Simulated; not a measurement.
Te₂Pt:
```
CELL_PARAMETERS angstrom
      4.04341     0.00000     0.00000
     -2.02170     3.50169     0.00000
      0.00000     0.00000     5.31991
ATOMIC_POSITIONS crystal
  Te 0.33333 0.66667 0.25592
  Te 0.66667 0.33333 0.74408
  Pt 0.00000 0.00000 0.00000
```

Relaxed with r²SCAN+D4. Special points in fractions of this cell's reciprocal vectors: Γ (0.000, 0.000, 0.000); M (0.500, 0.000, 0.000); K (0.333, 0.333, 0.000); A (0.000, 0.000, 0.500); L (0.500, 0.000, 0.500); H (0.333, 0.333, 0.500).

Question: List the band energies nearest the Fermi level at these points for plane-wave PAW r²SCAN+D4.

Answer: In eV from the Fermi level; about four levels below and three above (degenerate sets whole), none deeper than 8.9 eV; points with the same levels are listed once.

```csv
k,below,above
Γ,-4.03 -4.03 -2.93 -0.61 -0.61,1.06 1.06 1.37
M,-3.66 -3.62 -3.52 -3.04,0.18 2.48 4.01
K,-2.01 -2.01 -0.18 -0.18,2.78 6.93 8.12 8.12
A,-2.40 -1.52 -1.25 -1.25,2.21 2.21 4.45
L,-3.67 -3.48 -2.56 -0.89,0.50 1.45 4.26
H,-4.21 -3.78 -2.90 -2.90,2.36 2.36 5.96
```

Space group P-3m1. Symmetry was held in the r²SCAN+D4 relaxation; of distortions, only those at the zone centre were tested. The run is not spin-polarised. Scalar-relativistic: spin–orbit coupling is off unless named, which matters more the heavier the elements.

Potentials: the later of the program's two PAW sets.
